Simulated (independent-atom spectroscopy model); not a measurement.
## X-ray reflectivity of Sc / Zr / CuO / AlN / SrTiO₃

Calculated: specular X-ray reflectivity by Parratt recursion with Névot-Croce roughness and Henke factors; no beam divergence or background; θ is the grazing angle of incidence, not 2θ. Photon energy 10000 eV; layers from the top.

| layer | density (g/cm³) | thickness (nm) | roughness of its top (nm) |
| --- | --- | --- | --- |
| Sc | 2.79 | 2.07 | 0.29 |
| Zr | 6.14 | 25.9 | 0.46 |
| CuO | 5.9 | 15.9 | 0.76 |
| AlN | 3.07 | 1.62 | 0.35 |
| SrTiO₃ | 5.12 | substrate | 0.43 |

```csv
θ (°),log₁₀ R
0.07,-0.01
0.09,-0.01
0.11,-0.02
0.13,-0.02
0.15,-0.03
0.17,-0.03
0.19,-0.04
0.21,-0.05
0.23,-0.06
0.25,-0.10
0.27,-0.24
0.29,-0.84
0.31,-0.96
0.33,-1.33
0.35,-1.31
0.37,-1.93
0.39,-1.67
0.41,-1.66
0.43,-2.39
0.45,-2.27
0.47,-2.02
0.49,-2.52
0.51,-2.95
0.53,-2.35
0.55,-2.52
0.57,-4.03
0.59,-2.91
0.61,-2.62
0.63,-3.03
0.65,-4.74
0.67,-3.12
0.69,-3.05
0.71,-3.70
0.73,-3.81
0.75,-3.27
0.77,-3.36
0.79,-3.78
0.81,-3.68
0.83,-3.56
0.85,-3.76
0.87,-3.85
0.89,-3.78
0.91,-3.95
0.93,-4.03
0.95,-3.77
0.97,-3.78
0.99,-4.23
1.01,-4.15
1.03,-3.77
1.05,-3.88
1.07,-4.71
1.09,-4.29
1.11,-3.83
1.13,-4.00
1.15,-5.23
1.17,-4.28
1.19,-3.86
1.21,-4.06
1.23,-5.49
1.25,-4.39
```

The reflectivity stays below one half from 0.29° on. Away from its ends the grid shows 13 minima deeper than 0.02 in log₁₀ R, and log₁₀ R is -4.4 at 1.25°. Above the critical angle this step would barely resolve the fastest fringes.
